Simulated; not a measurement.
SiNF:
```cif
data_F3N3Si3
_chemical_formula_sum 'Si3 N3 F3'
_space_group_name_H-M_alt 'P1'
_space_group_IT_number 1
_space_group_name_Hall 'P 1'
_cell_length_a 4.80914
_cell_length_b 4.96469
_cell_length_c 5.38248
_cell_angle_alpha 90.478
_cell_angle_beta 91.681
_cell_angle_gamma 109.183
loop_
_atom_site_label
_atom_site_type_symbol
_atom_site_symmetry_multiplicity
_atom_site_Wyckoff_symbol
_atom_site_fract_x
_atom_site_fract_y
_atom_site_fract_z
_atom_site_occupancy
Si1 Si 1 a 0.51325 0.54971 0.22127 1
Si2 Si 1 a 0.15190 0.43844 0.66811 1
Si3 Si 1 a 0.34452 0.97074 0.45075 1
N1 N 1 a 0.52226 0.87821 0.23159 1
F1 F 1 a 0.32378 0.38371 0.94562 1
N2 N 1 a 0.15475 0.76571 0.66318 1
F2 F 1 a 0.81079 0.49706 0.15994 1
F3 F 1 a 0.84385 0.20300 0.71371 1
N3 N 1 a 0.33491 0.31342 0.44584 1
```

Relaxed at zero pressure with the unnamed program at the r²SCAN level (PAW).

**Question.** The volume is lowered by 6 % and shape and atoms relax at that volume. What pressure results, and how do the axes share the change?

**Answer.** 1.4 GPa; a -4.1 %, b -0.3 %, c -0.7 %; the energy rises by 3 meV/atom.

**Question.** The gap sampled on the k-mesh is 4.33 eV before. And after?

**Answer.** 4.47 eV.

**Question.** Give the new structure.

**Answer.** 
Space group P1 (No. 1); a = 4.612 Å, b = 4.950 Å, c = 5.347 Å, α = 90.71°, β = 90.93°, γ = 110.86°

| atom | site | symmetry | x | y | z |
|---|---|---|---|---|---|
| Si | 1a | 1 | 0.5235 | 0.5558 | 0.2201 |
| Si | 1a | 1 | 0.1419 | 0.4344 | 0.6701 |
| Si | 1a | 1 | 0.3515 | 0.9741 | 0.4542 |
| N | 1a | 1 | 0.5413 | 0.8874 | 0.2326 |
| F | 1a | 1 | 0.3203 | 0.3833 | 0.9455 |
| N | 1a | 1 | 0.1386 | 0.7601 | 0.6625 |
| F | 1a | 1 | 0.8314 | 0.5038 | 0.1508 |
| F | 1a | 1 | 0.8163 | 0.1864 | 0.7179 |
| N | 1a | 1 | 0.3352 | 0.3146 | 0.4462 |

The phase is kept; no other phase was compared at this pressure.

The start of the workflow was typed in or built on a structure type; neither database checked (COD, Materials Project) lists it. Whether it is the stable phase at ambient conditions was not checked. The cell was relaxed with r²SCAN; its stability against distortions is not shown here.

Potentials: the earlier of the program's two PAW sets. The files were generated under PBE; for other functionals the program regenerates the frozen cores, and for LDA and PBEsol the local potential too.
